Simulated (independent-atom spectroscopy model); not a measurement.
# MgAl₂C₂: electron backscattering and penetration

Material: MgAl₂C₂, density 2.956 g/cm³ (from a cell in the Crystallography Open Database). Simulated by single-scattering Monte Carlo in a thick homogeneous target (6000 tracks per energy, so values carry statistical noise): Dirac partial-wave elastic cross sections of free atoms and continuous slowing down by the Joy-Luo formula, without straggling or secondary electrons. Tracks are followed down to 3 % of the beam energy or 100 eV, whichever is larger.

Input settings:

```yaml
task: "sem"
elements: ["Mg", "Al", "C"]
counts: [1, 2, 2]
density: 2.956   # g/cm^3
beam_energy: [5, 15, 30]   # keV
tilt: 30   # deg
```

Beam tilt 30° from the normal.

| beam (keV) | backscatter coefficient | mean exit energy / beam energy | depth holding 99 % of tracks (nm) | median deposition depth (nm) | radius holding 90 % of exits (nm) |
| --- | --- | --- | --- | --- | --- |
| 5 | 0.18 | 0.61 | 270 | 94 | 180 |
| 15 | 0.16 | 0.61 | 1700 | 630 | 1200 |
| 30 | 0.15 | 0.61 | 5800 | 2100 | 4000 |

Run: 1.5 s of CPU time on 1 thread of Intel(R) Xeon(R) Processor @ 2.60GHz (shared host), peak memory 0.87 GiB.
